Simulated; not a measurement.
KNbO3 (tetragonal-perovskite type, space group P4mm)

```
KNbO3
1.0
    3.96956     0.00000     0.00000
    0.00000     3.96956     0.00000
    0.00000     0.00000     4.06633
Nb K O
1 1 3
Direct
  0.50000   0.50000   0.44847
  0.00000   0.00000   0.93357
  0.50000   0.50000   0.90587
  0.50000   0.00000   0.40904
  0.00000   0.50000   0.40904
```

The slice is a (001) plane (indices of the conventional cell) through the point (0.000, 0.000, 0.934) (fractional), spanned by u = [100] and v = [010] in vectors of this cell: u (3.97 Å) and v (3.97 Å, at 90° to u). It covers one period; positions are fractions (u, v).

These are PBEsol (plane waves to 420 eV, PAW, scalar-relativistic) values and carry that method's errors. k mesh 8×8×8. Inside the PAW spheres the values are not all-electron values, and peaks at nuclei hang on which shells count as valence. KNbO3 is run without spin polarisation. KNbO3 was relaxed with its symmetry unable to fall. This is a high-temperature form of KNbO3.

Problem. Predict the map of the valence electron density on the slice.

Solution. 
```
|99988776532110000000112356778899|
|99888765432110000000112345678889|
|88888765432110000000112345678888|
|88887665432111111111112345667888|
|87776654322111111111112234566777|
|77666543322222222222222233456667|
|66555433222223333333222223345556|
|55444332222333444443332222334445|
|43333222233344555554433322223333|
|22222222234455666665544322222222|
|11111122334556677766554332211111|
|11111122345567788877655432211111|
|00001123345678899988765433211000|
|00001123456678999998766543211000|
|00001123456789999999876543211000|
|00001123456789999999876543211000|
|00001123456789999999876543211000|
|00001123456678999998766543211000|
|00001123345678899988765433211000|
|11111122345567788877655432211111|
|11111122334556677766554332211111|
|22222222234455666665544322222222|
|43333222233344555554433322223333|
|55444332222333444443332222334445|
|66555433222223333333222223345556|
|77666543322222222222222233456667|
|87776654322111111111112234566777|
|88887665432111111111112345667888|
|88888765432110000000112345678888|
|99888765432110000000112345678889|
|99988776532110000000112356778899|
|89988876542110000000112456788899|
```
Scale: ten equal steps from -1.65 (start of '0') to 0.87 (end of '9'), in the order '0123456789'. Values: log₁₀ of the valence density in e/Å³. The map has 32 points along u (one character each, u = 0 at the left) and 32 along v (v = 0 in the bottom row). The scale is logarithmic, as a density can span decades between atoms and voids.
